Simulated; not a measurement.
## Structure relaxation, LiNbSe$_{2}$

The start is a database structure of LiNbSe2 (Materials Project). Cell shape, volume and atoms are optimised at zero target pressure with r2SCAN (plane waves to 500 eV, PAW, scalar-relativistic). The first steps use a coarse 8×8×2 k-mesh.

Starting cell:
```
LiNbSe2
1.0
    3.53331     0.00000     0.00000
   -1.76666     3.05994     0.00000
    0.00000     0.00000    13.54232
Li Nb Se
2 2 4
Direct
  0.00000   0.00000   0.00000
  0.00000   0.00000   0.50000
  0.00000   0.00000   0.25000
  0.00000   0.00000   0.75000
  0.33333   0.66667   0.12695
  0.66667   0.33333   0.87305
  0.66667   0.33333   0.62695
  0.33333   0.66667   0.37305
```

**Question.** What is the largest force in the starting geometry, and on which atom (counted from 1)?

**Answer.** 0.16 eV/Å, on Se5, Se6, Se7, Se8 (atoms numbered as listed).

**Question.** How much energy is released per atom?

**Answer.** Under 0.01 eV/atom.

**Question.** How does the volume change?

**Answer.** -0.5 %, from 18.30 to 18.22 Å³/atom.

**Question.** How do the shortest distances between atoms change?

**Answer.** The closest pairs of elements (up to four, under 3.6 Å), start → end: Nb–Se 2.63 → 2.62 Å; Li–Se 2.67 → 2.67 Å; Se–Se 3.33 → 3.32 Å; Li–Nb 3.39 → 3.39 Å.

**Question.** What does it relax into? Give the structure.

**Answer.** 
```cif
data_Li2Nb2Se4
_chemical_formula_sum 'Li2 Nb2 Se4'
_space_group_name_H-M_alt 'P63/mmc'
_space_group_IT_number 194
_space_group_name_Hall '-P 6c 2c'
_cell_length_a 3.52412
_cell_length_b 3.52412
_cell_length_c 13.55113
_cell_angle_alpha 90.000
_cell_angle_beta 90.000
_cell_angle_gamma 120.000
loop_
_atom_site_label
_atom_site_type_symbol
_atom_site_symmetry_multiplicity
_atom_site_Wyckoff_symbol
_atom_site_fract_x
_atom_site_fract_y
_atom_site_fract_z
_atom_site_occupancy
Li1 Li 2 a 0.00000 0.00000 0.00000 1
Nb1 Nb 2 b 0.00000 0.00000 0.25000 1
Se1 Se 4 f 0.33333 0.66667 0.12763 1
```

The space group stays P6₃/mmc (No. 194) (the run could not lower it), with 8 atoms in the primitive cell. Final values are on a 11×11×3 k-mesh of the relaxed cell. No spin polarisation in the result.

The run could not lose the symmetry of its start; a randomly shaken copy of 8 atoms returns to this structure.

The relaxation started from an entry of Materials Project.
